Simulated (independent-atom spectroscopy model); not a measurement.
Angle-resolved photoemission from 0.51 nm Ga₂O₃ on SiO₂

Model calculation of the angle-resolved photoelectron peak ratio of a uniform film on a substrate, with effective attenuation lengths from TPP-2M inelastic mean free paths (nominal band gaps) corrected for elastic scattering by the single-scattering albedo, Dirac-Hartree-Slater cross sections, magic-angle geometry in the dipole approximation. Angles are from the surface normal. Film Ga₂O₃ (5.44 g/cm³) on SiO₂ (2.2 g/cm³), photon energy 5414.7 eV, peaks Ga 2s (film) and Si 1s (substrate).

Attenuation lengths: 5.59 nm for the film peak in the film, 4.94 nm for the substrate peak in the film and 8.08 nm in the substrate.

The ratio is R = R∞·[1 − exp(−d/(L_f cos θ))]/exp(−d/(L_s cos θ)), with L_f and L_s the first two lengths and R∞ = 0.9566 the ratio of the bulk signals, which holds the third.

```
emission angle (°)  film/substrate ratio
                 0                0.0925
                10                0.0940
                20                0.0988
                30                 0.108
                40                 0.123
                45                 0.134
                50                 0.149
                55                 0.168
```
